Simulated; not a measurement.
**V₂GeC, first-principles data**

V$_{2}$GeC:
```
CELL_PARAMETERS angstrom
      2.97086     0.00000     0.00000
     -1.48543     2.57284     0.00000
      0.00000     0.00000    12.07793
ATOMIC_POSITIONS crystal
  V  0.66667 0.33333 0.58798
  V  0.33333 0.66667 0.41202
  V  0.33333 0.66667 0.08798
  V  0.66667 0.33333 0.91202
  Ge 0.66667 0.33333 0.25000
  Ge 0.33333 0.66667 0.75000
  C  0.00000 0.00000 0.50000
  C  0.00000 0.00000 0.00000
```

Space group P6_3/mmc (No. 194); conventional cell a = b = 2.971 Å, c = 12.078 Å, α = β = 90.00°, γ = 120.00°.

Method: plane-wave PAW PBEsol. The cell and atoms are relaxed at this level. Other levels are named where they apply.

Cell and energy:

| Property | Result |
|---|---|
| Volume per atom | 11.54 Å³ |
| Density | 6.71 g/cm³ |
| Formation energy from the elements (no fitted shifts) | -0.58 eV/atom |

Electronic structure:

| Property | Value |
|---|---|
| Electronic character | metallic (no gap) |
| Density of states at the Fermi level | 0.69 states/eV per atom (mean over ±0.08 eV) |
| Gap with spin–orbit coupling | none (metallic) |

Mechanics:

| Quantity | Value |
|---|---|
| Bulk modulus (Birch–Murnaghan fit) | 198 GPa |
| Pressure derivative B′ | 4.7 |
| Elastic constants (relaxed ions, GPa) | C11 = 317, C12 = 128, C13 = 149, C33 = 313, C44 = 163 |
| Mechanical stability | stable (all eigenvalues of C positive) |
| Hill bulk and shear moduli | 200 and 113 GPa |
| Young's modulus | 286 GPa |
| Poisson's ratio | 0.26 |
| Debye temperature from the elastic constants | 602 K |

Phonons:

| Quantity | Result |
|---|---|
| Highest zone-centre frequency | 701 cm^-1 |
| Zone-centre stability | no imaginary mode at Γ |

The first step of the workflow began from a Materials Project structure, measured or hypothetical; the Crystallography Open Database copy checked does not list it. Whether it is the stable phase at ambient conditions was not checked. Symmetry was held in the PBEsol relaxation. The run is not spin-polarised. As this level gives no gap, shear constants depend on the k-mesh and smearing (Fermi–Dirac, 0.1 eV here). As this level gives no gap, phonon frequencies hold no LO–TO term and depend on the k-mesh and smearing (Fermi–Dirac, 0.1 eV here). On the denser mesh and wider smearing of the elastic run this cell carries a stress of 0.4 GPa. The references are the lowest solids computed at this level, not always the standard phases. Scalar-relativistic: spin–orbit coupling is off unless named, which matters more the heavier the elements.

Potentials: the later of the program's two PAW sets.
